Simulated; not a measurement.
Relaxed-ion elastic tensor of LiIn in space group Fd-3m (No. 227; Li on 8a, In on 8b) in GPa (Voigt order), plane-wave PAW PBE; density 4.92 g/cm³, 20.56 Å³ per atom.

```
34.4  32.0  32.0   0.0   0.0   0.0
32.0  34.4  32.0   0.0   0.0   0.0
32.0  32.0  34.4   0.0   0.0   0.0
 0.0   0.0   0.0  23.9   0.0   0.0
 0.0   0.0   0.0   0.0  23.9   0.0
 0.0   0.0   0.0   0.0   0.0  23.9
```

Problem. Is the crystal mechanically stable?

Solution. Yes: the smallest eigenvalue of C is 2.3 GPa.

Problem. Work out the Voigt and Reuss bounds. Is their mean of use?

Solution. K_V = 32.8, K_R = 32.8; G_V = 14.8, G_R = 2.7 GPa. The bounds lie so far apart that a Hill average or a Debye temperature from it would say little.

The first step of the workflow began from a Materials Project structure, measured or hypothetical; the Crystallography Open Database files this formula in space group No. 227, but the cells were not matched. Whether it is the stable phase at ambient conditions was not checked. The cell was relaxed with PBE under the symmetry of its start; of distortions, only those at the zone centre were tested. As this level gives no gap, shear constants depend on the k-mesh and smearing (Fermi–Dirac, 0.1 eV here).

Potentials: the later of the program's two PAW sets.
